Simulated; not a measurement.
Starting cell, C (space group R-3m):

```yaml
crystal:
  lattice:
    - [1.22764, 0.70878, 3.34924]
    - [-1.22764, 0.70878, 3.34924]
    - [0.00000, -1.41755, 3.34924]
  atoms:
    - { symbol: C, position: [0.33335, 0.33335, 0.33335] }
    - { symbol: C, position: [0.66665, 0.66665, 0.66665] }
```

Scan: atom 1 (C, nearest neighbour C at 1.418 Å; its periodic images, 2.5 Å or more away, move with it) is displaced along Cartesian [111], direction (0.577, 0.577, 0.577) in Cartesian axes, by s. The other atoms stay.

The numbers are results of r2SCAN+rVV10 (plane waves to 500 eV, PAW, scalar-relativistic), not measurements. k mesh 13×13×13 (Γ-centred), Fermi-Dirac smearing 0.05 eV. The energy includes the smearing's −TS. C was relaxed with its symmetry unable to fall. The relaxation of C began in C2/m and ended in this group. This is one of several known forms of C; the measured ambient cells at hand have space group No. 194 or 225 or 227. The zero of ΔE is the undisplaced structure.

```
s (Å)   ΔE (meV/cell)
------  -------------
-0.140            442
-0.112            281
-0.084            157
-0.056             69
-0.028             17
0.000               0
0.028              17
0.056              66
0.084             147
0.112        withheld
0.140             395
```

Q: Fit a polynomial form (powers 2, 3, 4) to the given rows and predict ΔE at s = 0.112.

A: Least squares on the 10 given rows: ΔE = (21620)·s² + (-8552)·s³ + (-13750)·s⁴, in meV/cell with s in Å; root-mean-square residual 0.1 meV/cell. At 0.112 the fit gives 257 meV/cell; the calculation gives 257 meV/cell, the same to the digits shown. The quadratic term alone would give 271 meV/cell.

(A displaced cell: forces are minus the slopes of the energy, force constants its curvatures, and phonons follow from these.)
